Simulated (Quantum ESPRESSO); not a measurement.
# Quadrupole interaction in NaPF$_{6}$

```
CELL_PARAMETERS angstrom
      0.00000     3.85450     3.85450
      3.85450     0.00000     3.85450
      3.85450     3.85450     0.00000
ATOMIC_POSITIONS crystal
  Na 0.50000 0.50000 0.50000
  P  0.00000 0.00000 0.00000
  F  0.79057 0.79057 0.20943
  F  0.20943 0.20943 0.79057
  F  0.20943 0.79057 0.79057
  F  0.79057 0.20943 0.20943
  F  0.79057 0.20943 0.79057
  F  0.20943 0.79057 0.20943
```
The cell comes from the Materials Project (a computed structure). It is NaPF6 in Fm-3m; whether this form has been observed was not checked. Stability against distortions was not tested. Forces on the atoms reach 0.61 eV/Å at this level.

Principal values are ordered |Vxx| ≤ |Vyy| ≤ |Vzz|, η = (Vxx − Vyy)/Vzz, and C_Q = eQVzz/h is given by its size. Cores are frozen. Against all-electron runs on small test molecules, this scheme's |Vzz| missed by −6 to +4 % (−29 % in KF) on F.

Quadrupole moments taken as inputs (sizes, barn, from the tables of PySCF and pymatgen): ²³Na 0.104.

Task: What do the calculations give at each independent site (field gradients by a PBE PAW density (pw.x of a modified build of Quantum ESPRESSO, JTH datasets) with the all-electron reconstruction of Petrilli and co-workers, 30 Ha, k-mesh 5×5×5 through Γ)?

Result: 
```tsv
site	site symmetry	Vzz (a.u.)	η_Q	∣C_Q∣ (MHz)
Na (atom 1)	m-3m	0	–	0 (²³Na)
P (atom 2)	m-3m	0	–	–
F (atoms 3, 4, 5, 6, 7, 8)	4mm	2.056	0.00	–
```
